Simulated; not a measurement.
Cs6AlSb3: ¹²³Sb nuclear quadrupole resonance

Cell: a COD entry whose atoms were relaxed with PBE, the cell held.

```cif
data_Cs6AlSb3
_symmetry_space_group_name_H-M 'P2_1/m'
_symmetry_Int_Tables_number 11
_cell_length_a 10.8446
_cell_length_b 6.5069
_cell_length_c 12.7074
_cell_angle_alpha 90.000
_cell_angle_beta 100.950
_cell_angle_gamma 90.000
loop_
_atom_site_label
_atom_site_type_symbol
_atom_site_symmetry_multiplicity
_atom_site_Wyckoff_symbol
_atom_site_fract_x
_atom_site_fract_y
_atom_site_fract_z
Cs1 Cs 2 e 0.6195 0.2500 0.1748
Cs3 Cs 2 e 0.2549 0.2500 0.2831
Cs5 Cs 2 e 0.9575 0.2500 0.4223
Cs7 Cs 2 e 0.5978 0.2500 0.8653
Cs9 Cs 2 e 0.6311 0.2500 0.5186
Cs11 Cs 2 e 0.9470 0.2500 0.0521
Al Al 2 e 0.8248 0.7500 0.2209
Sb15 Sb 2 e 0.6885 0.7500 0.3764
Sb17 Sb 2 e 0.0720 0.7500 0.2683
Sb19 Sb 2 e 0.7124 0.7500 0.0173
```

One atom of each set is listed.

The numbers come from a DFT calculation (PBE, plane waves and PAW, scalar-relativistic, 420 eV cutoff, Γ-centred 3×5×3 k-points, Fermi–Dirac smearing 0.02 eV).

¹²³Sb: I = 7/2, Q = -692.0 mb (year-2017 value). Static lattice, zero field.

**Question.** At which frequencies do the ¹²³Sb NQR lines lie?

**Answer.** For I = 7/2 and η = 0 the lines are |C_Q|/14 times 1, 2 and 3; η shifts the lowest up most. At large η the states mix, and weaker lines appear at sums of the main ones; lines under 5 % of the strongest are left out.

| site | atoms | V_zz (10²¹ V/m²) | C_Q (MHz) | η | line frequencies (MHz) |
| --- | --- | --- | --- | --- | --- |
| Sb15 | 2 | 11.36 | -190 | 0.87 | 25.0, 32.8, 37.5 |
| Sb17 | 2 | -13.74 | 230 | 0.61 | 30.0, 30.9, 47.3, 60.8 |
| Sb19 | 2 | -14.49 | 243 | 0.89 | 31.9, 42.4, 47.6 |

**Question.** And for ¹²¹Sb (I = 5/2, Q = -543.0 mb) on Sb19?

**Answer.** C_Q scales with Q to 190 MHz, with lines at 46.6, 51.3, 97.9 MHz.

Without spin–orbit coupling (the program notes it for Sb) the gradients can shift by some per cent, and by up to a factor of two, as the program warns. With these PAW files V_zz is typically within 2 to 3 % of all-electron values, but misses above 10 % occur on Sb.

The relaxation (3 steps) took 3.3 min of wall time (3.3 min of CPU time) and 2 GiB at its peak, on 1 thread of Intel Xeon 6975P-C (Granite Rapids) (x86_64; 24 cores open to the job, memory cap 3.0 GiB, no GPU), a shared host with a load of 0.6 a core.
